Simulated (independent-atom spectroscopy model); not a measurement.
**Angle-resolved photoemission from 1.3 nm In on Si**

Simulated: angle-resolved photoelectron peak ratio of a uniform film on a substrate, with effective attenuation lengths from TPP-2M inelastic mean free paths (nominal band gaps) corrected for elastic scattering by the single-scattering albedo, Dirac-Hartree-Slater cross sections, magic-angle geometry in the dipole approximation. Angles are from the surface normal. Film In (6.97 g/cm³) on Si (2.33 g/cm³), photon energy 1486.7 eV, peaks In 3d5/2 (film) and Si 2s (substrate).

Attenuation lengths: 1.99 nm for the film peak in the film, 2.47 nm for the substrate peak in the film and 2.75 nm in the substrate.

The ratio is R = R∞·[1 − exp(−d/(L_f cos θ))]/exp(−d/(L_s cos θ)), with L_f and L_s the first two lengths and R∞ = 7.273 the ratio of the bulk signals, which holds the third.

```
emission angle (°)  film/substrate ratio
                 0                  5.90
                10                  6.01
                20                  6.37
                30                  7.07
                40                  8.29
                45                  9.23
                50                  10.5
                55                  12.4
```
